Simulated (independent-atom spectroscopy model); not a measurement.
X-ray reflectivity of Ni / Pt / Al / TaN / Si

Model calculation of the specular X-ray reflectivity by Parratt recursion with Névot-Croce roughness and Henke factors; no beam divergence or background; θ is the grazing angle of incidence, not 2θ. Photon energy 17479.3 eV; layers from the top.

| layer | density (g/cm³) | thickness (nm) | roughness of its top (nm) |
| --- | --- | --- | --- |
| Ni | 8.78 | 7.25 | 0.45 |
| Pt | 20.99 | 7.88 | 0.37 |
| Al | 2.42 | 17.3 | 0.35 |
| TaN | 12.83 | 51.1 | 0.29 |
| Si | 2.33 | substrate | 0.86 |

```tsv
θ (°)	log₁₀ R
0.06	-0.01
0.07	-0.01
0.08	-0.02
0.09	-0.02
0.1	-0.02
0.11	-0.02
0.12	-0.03
0.13	-0.03
0.14	-0.03
0.15	-0.04
0.16	-0.05
0.17	-0.05
0.18	-0.06
0.19	-0.08
0.2	-0.10
0.21	-0.12
0.22	-0.16
0.23	-0.23
0.24	-0.34
0.25	-0.53
0.26	-0.76
0.27	-0.82
0.28	-0.76
0.29	-0.67
0.3	-0.64
0.31	-0.68
0.32	-0.85
0.33	-1.07
0.34	-1.59
0.35	-1.76
0.36	-1.87
0.37	-1.84
0.38	-2.38
0.39	-2.24
0.4	-1.90
0.41	-1.55
0.42	-1.57
0.43	-1.53
0.44	-1.74
0.45	-2.08
0.46	-2.25
0.47	-2.78
0.48	-2.82
0.49	-2.56
0.5	-2.40
0.51	-2.03
0.52	-2.00
0.53	-2.01
0.54	-2.07
0.55	-2.51
0.56	-3.02
0.57	-4.66
0.58	-3.12
0.59	-3.04
0.6	-3.10
0.61	-3.29
0.62	-3.23
0.63	-2.68
0.64	-2.51
0.65	-2.32
```

The reflectivity stays below one half from 0.24° on. Away from its ends the grid shows 7 minima deeper than 0.02 in log₁₀ R, and log₁₀ R is -2.3 at 0.65°. Above the critical angle this step would barely resolve the fastest fringes.
